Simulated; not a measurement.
Formation energies at 0 K from PBE in a plane-wave PAW code, against the elements in the same set-up, with no fitted corrections:

```
phase                                        ΔH_f (eV/atom)
-------------------------------------------  --------------
SnGe3, P-4m2 (Ge on 2g, Ge on 1a, Sn on 1c)           0.041
SnGe, Pmma (Ge on 2e, Sn on 2f)                       0.060
```

Q: Is Sn3Ge, P-4m2 (Ge on 1a, Sn on 2g, Sn on 1c) stable against these phases and the elements? Estimate its formation energy too.

A: Its ΔH_f is 0.034 eV/atom. The lowest competing mixture is 0.75 Sn + 0.25 Ge (fractions of atoms) at 0.000 eV/atom, so it lies 34 meV/atom above it and would decompose. The full set behind this holds at least three quarters of the ordered compounds of these elements in the selection from the Crystallography Open Database that was checked; others could change the result.

Typed or built starts, not in the databases checked: Sn3Ge, P-4m2 (Ge on 1a, Sn on 2g, Sn on 1c); SnGe3, P-4m2 (Ge on 2g, Ge on 1a, Sn on 1c); SnGe, Pmma (Ge on 2e, Sn on 2f). All cells were relaxed under the symmetry of their starts (and spin orders); stability against distortions was not tested throughout. Scalar-relativistic: spin–orbit coupling is off unless named, which matters more the heavier the elements.

Potentials: the earlier of the program's two PAW sets.

Formation energies count from the lowest solids of the elements computed at the same level, not from gases.
